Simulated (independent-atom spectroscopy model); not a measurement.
## X-ray reflectivity of Hf / InP

Calculated: specular X-ray reflectivity by Parratt recursion with Névot-Croce roughness and Henke factors; no beam divergence or background; θ is the grazing angle of incidence, not 2θ. Photon energy 17479.3 eV; layers from the top.

```
layer  density (g/cm³)  thickness (nm)  roughness of its top (nm)
   Hf             11.6            5.67                        0.8
  InP             4.81       substrate                       0.17
```

```csv
θ (°),log₁₀ R
0.1,-0.05
0.15,-0.21
0.2,-0.50
0.25,-0.89
0.3,-1.42
0.35,-2.16
0.4,-3.57
0.45,-3.32
0.5,-2.93
0.55,-2.94
0.6,-3.16
0.65,-3.56
0.7,-4.11
0.75,-4.45
0.8,-4.29
0.85,-4.20
0.9,-4.25
0.95,-4.39
1,-4.58
1.05,-4.74
1.1,-4.84
1.15,-4.90
1.2,-4.96
1.25,-5.04
1.3,-5.13
1.35,-5.22
1.4,-5.30
1.45,-5.38
1.5,-5.46
1.55,-5.53
1.6,-5.60
1.65,-5.68
1.7,-5.75
1.75,-5.82
1.8,-5.89
1.85,-5.96
1.9,-6.03
1.95,-6.10
2,-6.16
2.05,-6.23
```

The reflectivity stays below one half from 0.2° on. Away from its ends the grid shows 2 minima deeper than 0.02 in log₁₀ R, and log₁₀ R is -6.2 at 2.05°.
